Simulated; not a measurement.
Input file for the program:

Input:
```yaml
crystal:
  lattice:
    - [8.3042492447, 0.0, 0.0]
    - [0.0, 3.92643848, 0.0]
    - [0.0, 0.0, 5.941574546]
  atoms:
    - { symbol: La, position: [0.1791752939, 0.25, 0.11193624] }
    - { symbol: La, position: [0.3208247061, 0.75, 0.61193624] }
    - { symbol: La, position: [0.6791752939, 0.25, 0.38806376] }
    - { symbol: La, position: [0.8208247061, 0.75, 0.88806376] }
    - { symbol: Si, position: [0.0331588153, 0.25, 0.6170232471] }
    - { symbol: Si, position: [0.4668411847, 0.75, 0.1170232471] }
    - { symbol: Si, position: [0.5331588153, 0.25, 0.8829767529] }
    - { symbol: Si, position: [0.9668411847, 0.75, 0.3829767529] }
kpoints:
  mp_grid: { grid: [5, 11, 7] }
  band_path:
    path:
      - [[0.0, 0.0, 0.0], [0.5, 0.0, 0.0], [0.5, 0.5, 0.0], [0.0, 0.5, 0.0], [0.0, 0.0, 0.0], [0.0, 0.0, 0.5], [0.5, 0.0, 0.5], [0.5, 0.5, 0.5], [0.0, 0.5, 0.5], [0.0, 0.0, 0.5]]  # Γ-X-S-Y-Γ-Z-U-R-T-Z
      - [[0.5, 0.0, 0.0], [0.5, 0.0, 0.5]]  # X-U
      - [[0.0, 0.5, 0.0], [0.0, 0.5, 0.5]]  # Y-T
      - [[0.5, 0.5, 0.0], [0.5, 0.5, 0.5]]  # S-R
    npoints: 9
basis: { xc_grid: 2 }
hamiltonian:
  xc: lda
  pseudopotentials: { kind: paw }
scf:
  n_extra_bands: 16
  convergence: { dr2_threshold: 0.0000000001 }
  occupations: { method: gaussian, width: 0.05 }
checkpoint: { write: metal.run }
output:
  forces: true
  stress: true
  eigenvalues: true
  cutoff_correction: 700 eV
  dos:
    e_range: [-15.0, 12.0]
    de: 0.05
    nscf_kmesh: { grid: [8, 16, 11] }
    projected: { site_lists: { cell: [La, Si] } }
```

Output (shortened):

```
La: projections on atomic orbitals take those of the free atom [Kr 4d10] 4f0 5s2 5p6 5d1 6s2, of charge +0.00 (hamiltonian.pseudopotentials.projection_atoms) …
Pseudopotential: La, paw, valence charge 11
Pseudopotential: Si, paw, valence charge 4
Functional definition: SPW92
Crystal: 8 atoms, lattice volume = 193.732 Å³
Basis set: ecut = 420 eV, 3789 PW (Γ), exchange–correlation on 120×54×80 points (8 copies of the dense FFT grid, shifted against one another)
Bands: 46, of which v1, the nominal top of the filled ones, is band 30 counted from 1 (29 counted from 0)
Symmetry: 8 space group operations
Space group: Pnma (ITA 62), of the structure as read, at distance tolerance 5.8e-5 Å
k-points: 72 of 385
SCF iter   1: F=—  HF=-26745.240744 eV  |F-HF|=—  |Δ(HF+E_count)|=         —  Δρ=5.33e-3  dr2=6.09e-2  ethr=1.77e-3  ⟨swp⟩=6.5  Hψ=16247  notcnv=0  defer=21
preconditioner: auto → Kerker (q_TF=auto, 2.244 Å⁻¹)
SCF iter   2: F=—  HF=-26745.226489 eV  |F-HF|=—  |Δ(HF+E_count)|=   1.43e-2  Δρ=2.78e-3  dr2=1.57e-2  ethr=1.01e-4  ⟨swp⟩=3.4  Hψ=6779  notcnv=0  defer=706
SCF iter   3: F=—  HF=-26745.223389 eV  |F-HF|=—  |Δ(HF+E_count)|=   3.10e-3  Δρ=5.63e-4  dr2=1.12e-3  ethr=2.62e-5  ⟨swp⟩=3.8  Hψ=5145  notcnv=0  defer=706
SCF iter   4: F=—  HF=-26745.223147 eV  |F-HF|=—  |Δ(HF+E_count)|=   2.42e-4  Δρ=1.00e-4  dr2=1.72e-5  ethr=1.86e-6  ⟨swp⟩=2.0  Hψ=3374  notcnv=0  defer=706
SCF iter   5: F=—  HF=-26745.223146 eV  |F-HF|=—  |Δ(HF+E_count)|=   1.08e-6  Δρ=1.79e-5  dr2=7.52e-7  ethr=2.87e-8  ⟨swp⟩=2.0  Hψ=4772  notcnv=0  defer=706
SCF iter   6: F=—  HF=-26745.223145 eV  |F-HF|=—  |Δ(HF+E_count)|=   7.05e-7  Δρ=2.98e-6  dr2=2.43e-8  ethr=1.25e-9  ⟨swp⟩=2.7  Hψ=4763  notcnv=0  defer=706
SCF iter   7: F=—  HF=-26745.223145 eV  |F-HF|=—  |Δ(HF+E_count)|=  9.13e-10  Δρ=6.69e-7  dr2=9.34e-10  ethr=4.04e-11  ⟨swp⟩=3.0  Hψ=4657  notcnv=0  defer=706
SCF iter   8: F=-26745.223145 eV  HF=-26745.223145 eV  |F-HF|=2.18e-11  |Δ(HF+E_count)|=  7.64e-11  Δρ=1.23e-7  dr2=3.75e-11  ethr=1.00e-12  ⟨swp⟩=19.2  Hψ=21776  notcnv=0
SCF 1 converged in 8 iterations: F = -26745.223145 eV  dr2 = 3.75e-11
NSCF: frozen V_eff on 112 k-points
NSCF: frozen V_eff on 270 k-points
SCF converged after 8 iterations
Free energy (F): -26745.223145 eV
Harris-Foulkes:  -26745.223145 eV  (|F-HF|=2.18e-11)
Internal energy: -26745.214663 eV  (E = F + TS)
E sigma→0 (E₀):  -26745.218904 eV
Entropy (-TS):   -0.008483 eV (-1.060 meV/atom)
Estimated correction to a cutoff of 700 eV: -0.003949 eV
Fermi energy:    11.149497 eV
--- Per-component energies (eV) ---
  E_band       = -70.434818
  E_kinetic    = 940.625067
  E_local      = -1275.939193  (includes V_loc(G=0)·N_el)
  E_nonlocal   = 502.642424
  E_hartree    = 413.087009
  E_xc         = -778.790127
  E_vxc        = -786.072027  (∫ρ·V_xc dr)
  E_paw        = -22918.672789  (= ΣΔE_a)
  E_vpaw       = -277.865248  (= ΣTr[D̂ρ^β])
  E_aug_tail   = 0.000024  (compensation charges beyond the density's cutoff)
  E_ewald      = -3629.795264
  E_core_change = 1.628188  (= ΣΔE_core)
  E_smearing   = -0.008483  (= −TS)
  E_closure    = 0.000000  (closes the sum)
  Σ components = -26745.223145   (vs F -26745.223145, Δ=0.00e0)
  [band-id]    e_kinetic+e_local+e_nonlocal+2·e_hartree+e_vxc+e_vpaw+e_augmentation_tail = -70.434937   (vs E_band -70.434818, Δ=-1.18e-4)
--- Forces (eV/Å), atoms counted from 1 ---
  atom   1  La    -0.00973178     0.00000000     0.00437843
  atom   2  La     0.00973178     0.00000000     0.00437843
  atom   3  La    -0.00973178     0.00000000    -0.00437843
  atom   4  La     0.00973178     0.00000000    -0.00437843
  atom   5  Si    -0.00046999     0.00000000     0.00577413
  atom   6  Si     0.00046999     0.00000000     0.00577413
  atom   7  Si    -0.00046999     0.00000000    -0.00577413
  atom   8  Si     0.00046999     0.00000000    -0.00577413
  max |Σ_I F_I| component: 4.77e-18 eV/Å
--- Stress (GPa, compression-positive) ---
       -0.042950       0.000000       0.000000
        0.000000       0.010087       0.000000
        0.000000       0.000000      -0.028221
  P = ⅓ Tr σ = -0.0204 GPa (-0.204 kbar)
--- Band table (eV; the first three rows and the last of 72) ---
  k-point 0: bands = ["-21.2814", "-21.2134", "-21.1344", "-21.0856", "-5.4930", "-5.4772", "-5.4635", "-5.1236", "-4.9467", "-4.8561", "-4.7355", "-4.7038", "-4.5279", "-4.5217", "-4.4798", "-4.4154", "1.2834", "2.3315", "5.7459", "6.2905", "7.4582", …
  k-point 1: bands = ["-21.2742", "-21.2071", "-21.1418", "-21.0920", "-5.5920", "-5.4302", "-5.3241", "-5.1956", "-4.9275", "-4.8403", "-4.7269", "-4.6901", "-4.5782", "-4.5446", "-4.4864", "-4.4304", "1.3710", "2.3011", "5.8052", "6.2466", "7.4997", …
  k-point 2: bands = ["-21.2541", "-21.1896", "-21.1624", "-21.1099", "-5.6268", "-5.3377", "-5.3342", "-5.1390", "-4.9358", "-4.7959", "-4.7047", "-4.7015", "-4.6515", "-4.5912", "-4.5249", "-4.4719", "1.5914", "2.2123", "5.9385", "6.1396", "7.7720", …
  k-point 71: bands = ["-21.1445", "-21.1422", "-21.1345", "-21.1331", "-5.5485", "-5.5377", "-5.4890", "-5.4796", "-5.0030", "-4.9777", "-4.8888", "-4.8705", "-4.6773", "-4.6686", "-4.6212", "-4.6122", "3.3515", "3.3583", "3.9719", "3.9850", "8.0015", …
```

Cost: roughly 3 core-minutes on shared cores.

The workflow started from an entry of the Crystallography Open Database (COD). Whether it is the stable phase at ambient conditions was not checked. Symmetry was held in the LDA relaxation; of distortions, only those at the zone centre were tested. Spin–orbit coupling is left out wherever it is not named.

Potentials: the later of the program's two PAW sets.

The program is a plane-wave DFT code.
